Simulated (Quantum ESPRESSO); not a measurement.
## Electric field gradients in RbCaBr3 (changed cell)

```xyz
5
Lattice="5.7654 0.0000 0.0000 0.0000 5.7654 0.0000 0.0000 0.0000 5.6793" Properties=species:S:1:pos:R:3 pbc="T T T"
Rb     2.8827     2.8827     2.8397
Ca     0.0000     0.0000     0.0000
Br     2.8827     0.0000     0.0000
Br     0.0000     2.8827     0.0000
Br     0.0000     0.0000     2.8397
```
The cell was made here from a computed Materials Project entry: strained by -1 % along the cube axis and by +0.5 % across it, atoms relaxed (PBE without dispersion, pw.x of a modified build of Quantum ESPRESSO, symmetry kept). The parent is RbCaBr3 in Pm-3m; whether this form has been observed was not checked. Stability against distortions was not tested.

Computed: field gradients by PBE PAW (JTH datasets; density from pw.x of Quantum ESPRESSO, gradients reconstructed from it by a script), 20 Ha, k-mesh 4×4×4 through Γ.

| site | site symmetry | Vzz (a.u.) | η_Q | ∣C_Q∣ (MHz) |
|---|---|---|---|---|
| Rb (atom 1) | 4/mmm | under 0.02 | – | under 1.3 (⁸⁵Rb) |
| Ca (atom 2) | 4/mmm | -0.048 | 0.00 | 0.46 (⁴³Ca) |
| Br1 (atoms 3, 4) | mmm | 0.952 | 0.06 | 70.0 (⁷⁹Br) |
| Br2 (atom 5) | 4/mmm | 0.905 | 0.00 | 66.5 (⁷⁹Br) |

Quadrupole moments taken as inputs (sizes, barn, from the tables of PySCF and pymatgen): ⁸⁵Rb 0.276, ⁴³Ca 0.0408, ⁷⁹Br 0.313.

Principal values are ordered |Vxx| ≤ |Vyy| ≤ |Vzz|, η = (Vxx − Vyy)/Vzz, and C_Q = eQVzz/h is given by its size. Cores are frozen. Against all-electron runs on small test molecules, this scheme's |Vzz| missed by −5 % on Br. Ca had no test against all-electron runs. The structure is static (0 K, no zero-point motion).
